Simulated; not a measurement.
EuZn (CsCl type, Pm-3m), the unnamed program at the r²SCAN level (PAW), all energies at zero smearing, with the estimated change up to a 700 eV cutoff added, with one set of potentials and settings (totals compare only within such a set). Cell of 4 atoms (2 Eu, 2 Zn): -24212.846 eV.

```tsv
element	reference phase	E (eV/atom)
Eu	P6_3/mmc, 2 atoms in the cell, spin-polarised	-8780.2119
Zn	P6_3/mmc, 2 atoms in the cell	-3325.6729
```

Formation energy per atom, worked out: (-24212.846 − 2×(-8780.2119) − 2×(-3325.6729))/4 = -0.269 eV/atom (-26 kJ per mol of atoms), at 0 K, without zero-point energy or fitted corrections.

The workflow started from a Materials Project entry (that database holds measured and hypothetical structures alike); the Crystallography Open Database files this formula in space group No. 221, but the cells were not matched. Whether it is the stable phase at ambient conditions was not checked. The r²SCAN relaxation kept the symmetry of its start, as lowered by the spin order; whether a distortion lowers the energy is not shown. The final state is antiferromagnetic, chosen from 3 collinear starts compared on coarse meshes (ties went to the first, and starts can fall back to one state), not a proven ground state. Caveat: open 4f shells can settle in a state that is not the lowest. Other orbital occupations within this spin state were not tried. No Hubbard U is applied. The references are the lowest solids computed at this level. For Eu that is a ferromagnetic hcp cell with site moments of about 8.1 μB (7.1 μB in EuZn), whereas real europium is bcc and paramagnetic at ambient conditions. A half-filled 4f shell gives 7 μB, so the reference's conduction electrons are unusually strongly spin-polarised as well. The formation energy thus rests on a non-standard structure and a doubtful magnetic state of Eu, and may be well off. Scalar-relativistic: spin–orbit coupling is off unless named, which matters more the heavier the elements.

Potentials: the later of the program's two PAW sets.
